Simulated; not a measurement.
A distorted cell of Mg$_{2}$Si (antifluorite type, space group Fm-3m):

```
Mg2Si
1.0
    0.00000     6.36484     6.36484
    3.18242     0.00000     3.18242
    3.18242     3.18242     0.00000
Si Mg
2 4
Direct
  0.00000   0.00000   0.00000
  0.50000   0.00000   0.00000
  0.12500   0.25000   0.25000
  0.62500   0.25000   0.25000
  0.38364   0.73272   0.73272
  0.87500   0.75000   0.75000
```

Level of theory: PBE (plane waves to 420 eV, PAW, scalar-relativistic). k mesh 7×7×7 (Γ-centred), Fermi-Dirac smearing 0.05 eV. The energy includes the smearing's −TS. Stress and pressure are positive under compression. As the smearing reaches across the gap at some points, energies and forces of such displacements shift with the k mesh and the smearing. Mg2Si was relaxed with its symmetry unable to fall.

Q: What forces act on the atoms (eV/Å, Cartesian)?

A: 
```
atom      Fx      Fy      Fz
----  ------  ------  ------
Si1   -0.063   0.046   0.046
Si2   -0.204  -0.048  -0.048
Mg3   -0.040  -0.019  -0.019
Mg4   -0.150   0.020   0.020
Mg5    0.476  -0.025  -0.025
Mg6   -0.020   0.026   0.026
```

Q: In it atom 5 sits (-0.110, 0.000, 0.000) Å away from its relaxed site. What is its energy relative to the relaxed cell?

A: 26 meV/cell.

(For displaced atoms, the force is minus the slope of the energy, and its curvature is a force constant, which sets phonon frequencies.)
